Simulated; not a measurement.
MgF₂:
```
CELL_PARAMETERS angstrom
      4.63953     0.00000     0.00000
      0.00000     4.63953     0.00000
      0.00000     0.00000     3.06349
ATOMIC_POSITIONS crystal
  Mg 0.50000 0.50000 0.50000
  Mg 0.00000 0.00000 0.00000
  F  0.69657 0.69657 0.00000
  F  0.30343 0.30343 0.00000
  F  0.80343 0.19657 0.50000
  F  0.19657 0.80343 0.50000
```

Relaxed with PBEsol. Special points in fractions of this cell's reciprocal vectors: Γ (0.000, 0.000, 0.000); X (0.000, 0.500, 0.000); M (0.500, 0.500, 0.000); Z (0.000, 0.000, 0.500); R (0.000, 0.500, 0.500); A (0.500, 0.500, 0.500).

### Question
List the band energies nearest the valence-band maximum at these points for DFT-PBEsol with PAW potentials.

### Answer
In eV from the valence-band maximum; about four levels below and three above (degenerate sets whole), none deeper than 8.9 eV; points with the same levels are listed once.

```tsv
k	below	above
Γ	-0.73 -0.32 -0.32 0.00	6.89 12.00 12.00
X	-0.98 -0.98 -0.38 -0.38	9.29 9.29 13.25 13.25
M	-0.94 -0.94 -0.77 -0.77	10.99 10.99 11.07 11.07
Z	-1.15 -1.15 -0.85 -0.85	11.60 11.60 14.68 14.68
R	-0.73 -0.73 -0.66 -0.66	12.50 12.50 13.22 13.22
A	-0.60 -0.60 -0.48 -0.48	13.07 13.07 13.08 13.08
```

Space group P4_2/mnm (rutile). The cell was relaxed with PBEsol under the symmetry of its start.

Potentials: the earlier of the program's two PAW sets. The files were generated under PBE; for other functionals the program regenerates the frozen cores, and for LDA and PBEsol the local potential too.
